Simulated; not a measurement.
MnSi (P2_13), relaxed with PBEsol (plane waves, PAW): a = b = c = 4.470 Å, α = β = γ = 90.00°.

| Property | Value |
|---|---|
| ΔH_f (eV/atom) | -0.53 |
| spin order and moments (μB) | ferromagnetic; net 0.45 per atom; largest site about 1.0 |

Problem. The same phase is relaxed and computed with r²SCAN in the same code. What are the cell and these values now?

Solution. a = 4.556 Å, b = 4.556 Å, c = 4.556 Å, α = 90.00°, β = 90.00°, γ = 90.00°.

ΔH_f (eV/atom): -0.33
spin order and moments (μB): ferromagnetic; net 1.01 per atom; largest site about 2.3

Spin orders computed, not proven ground states: MnSi, P2_13 (Mn on 4a, Si on 4a) with PBEsol ferromagnetic; MnSi, P2_13 (Mn on 4a, Si on 4a) with r²SCAN ferromagnetic. All cells were relaxed under the symmetry of their starts (and spin orders); stability against distortions was not tested throughout.

Potentials: the later of the program's two PAW sets.

The program is a plane-wave DFT code.

Formation energies count from the lowest solids of the elements computed at the same level, not from gases.

The manganese reference at this level is an antiferromagnetic Cmcm phase, not α-Mn (plain r²SCAN puts it about 0.13 eV/atom below the α-Mn state found).
